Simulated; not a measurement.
NbIr in space group Pmma (No. 51; Ir on 2e, Nb on 2f) at seven volumes, DFT-PBEsol with PAW potentials, shape and atoms relaxed at each. One row is withheld.

```json
[
 {"V (Å³/atom)": "14.236", "P (GPa)": "31.84"},
 {"V (Å³/atom)": "14.706", "P (GPa)": "19.46"},
 {"V (Å³/atom)": "15.175", "P (GPa)": "?"},
 {"V (Å³/atom)": "15.644", "P (GPa)": "0.00"},
 {"V (Å³/atom)": "16.114", "P (GPa)": "-7.58"},
 {"V (Å³/atom)": "16.583", "P (GPa)": "-13.98"},
 {"V (Å³/atom)": "17.052", "P (GPa)": "-19.36"}
]
```

Task: Fit the shown pressures and predict the withheld one.

Result: P = (3/2)B₀(x^(7/2) − x^(5/2))[1 + (3/4)(B′ − 4)(x − 1)] with x = (V₀/V)^(2/3). Least squares on the six rows gives V₀ = 15.644 Å³/atom, B₀ = 273 GPa, B′ = 4.50. At V = 15.175, x = 1.0205 and P = 8.90 GPa. The run itself gave 8.94 GPa.

The start of the workflow was typed in or built on a structure type; the Crystallography Open Database copy checked does not list it. COD files the formula under space group No. 123, so this cell is another polymorph or a model. Whether it is the stable phase at ambient conditions was not checked. Symmetry was held in the PBEsol relaxation; its stability against distortions is not shown here. The run is not spin-polarised. Scalar-relativistic: spin–orbit coupling is off unless named, which matters more the heavier the elements.

Potentials: the earlier of the program's two PAW sets. The files were generated under PBE; for other functionals the program regenerates the frozen cores, and for LDA and PBEsol the local potential too.
